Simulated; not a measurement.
YbAg:
```yaml
crystal:
  lattice:
    - [3.61944, 0.00000, 0.00000]
    - [0.00000, 3.61944, 0.00000]
    - [0.00000, 0.00000, 3.61944]
  atoms:
    - { symbol: Ag, position: [0.00000, 0.00000, 0.00000] }
    - { symbol: Yb, position: [0.50000, 0.50000, 0.50000] }
```

Relaxed with r²SCAN. Special points in fractions of this cell's reciprocal vectors: Γ (0.000, 0.000, 0.000); X (0.000, 0.500, 0.000); M (0.500, 0.500, 0.000); R (0.500, 0.500, 0.500).

### Question
List the band energies nearest the Fermi level at these points for r²SCAN in a plane-wave PAW code.

### Answer
In eV from the Fermi level; about four levels below and three above (degenerate sets whole), none deeper than 8.9 eV; points with the same levels are listed once.

```tsv
k	below	above
Γ	-0.34 -0.32 -0.32 -0.32	2.02 2.02 6.46 6.46 6.46
X	-0.30 -0.30 -0.26 -0.26	1.79 3.08 3.08
M	-0.36 -0.36 -0.28 -0.25	0.69 0.69 1.94
R	-0.36 -0.36 -0.36 -0.26 -0.26 -0.26	2.79 6.77 6.77 6.77
```

Space group Pm-3m (CsCl type). The workflow started from an entry of the Crystallography Open Database (COD), which files this formula under 2 space groups. Its standing as an ambient phase is unchecked. Symmetry was held in the r²SCAN relaxation; whether a distortion lowers the energy is not shown. The workflow began spin-polarised and lost its moments. The 4f shell is in the valence. No Hubbard U is applied. Scalar-relativistic: spin–orbit coupling is off unless named, which matters more the heavier the elements.

Potentials: the later of the program's two PAW sets.
